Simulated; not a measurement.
Consider the following.

CoPtRh:
```
CoPtRh
1.0
    2.68771     0.00000     0.00000
   -1.34386     2.32763     0.00000
    0.00000     0.00000     6.54111
Co Pt Rh
1 1 1
Direct
  0.00000   0.00000   0.99352
  0.33333   0.66667   0.32092
  0.66667   0.33333   0.68556
```
The run is spin-polarised.

This is the r²SCAN-relaxed structure.

**Question.** All from plane-wave PAW r²SCAN, unless another level is named. Give the Bader charges.

**Answer.** Co +0.44, Pt -0.32, Rh -0.12 e.

Space group P3m1. The start of the workflow was typed in or built on a structure type; neither database checked (COD, Materials Project) lists it. Whether it is the stable phase at ambient conditions was not checked. The cell was relaxed with r²SCAN under the symmetry of its start; its stability against distortions is not shown here. Spin order of the final state: ferromagnetic, chosen from 3 collinear starts compared on coarse meshes (ties went to the first, and starts can fall back to one state), not a proven ground state. Other orbital occupations within this spin state were not tried. For itinerant 3d metals, meta-GGAs of the SCAN family and hybrids are commonly reported to give too large moments. Scalar-relativistic: spin–orbit coupling is off unless named, which matters more the heavier the elements.

Potentials: the earlier of the program's two PAW sets. The files were generated under PBE; for other functionals the program regenerates the frozen cores, and for LDA and PBEsol the local potential too.
